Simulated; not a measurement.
In the unnamed program at the r²SCAN level (PAW), GaP in the rock salt structure (Fm-3m) relaxes to a = 5.118 Å. Ga has 6 nearest neighbours from 2.56 Å (octahedral); P has 6 nearest neighbours from 2.56 Å (octahedral). Its formation energy from the elements is -0.030 eV/atom, with no fitted shifts.

Electronic character: metallic (no gap). Gap from r²SCAN with spin–orbit coupling: none (metallic).

An equation-of-state fit gives a bulk modulus of 98.9 GPa. The relaxed-ion elastic constants in GPa are C11 = 179, C12 = 58.4, C44 = 31.3. The elastic constants imply a Debye temperature near 373 K. Bader charges are Ga +0.85, P -0.85 e.

The start of the workflow was typed in or built on a structure type; neither database checked (COD, Materials Project) lists it. It is not the phase usual at ambient conditions (space group No. 216). The r²SCAN relaxation kept the symmetry of its start; whether a distortion lowers the energy is not shown. As this level gives no gap, shear constants depend on the k-mesh and smearing (Fermi–Dirac, 0.1 eV here). The references are the lowest solids computed at this level, not always the standard phases. Spin–orbit coupling is left out wherever it is not named.

Potentials: the later of the program's two PAW sets.
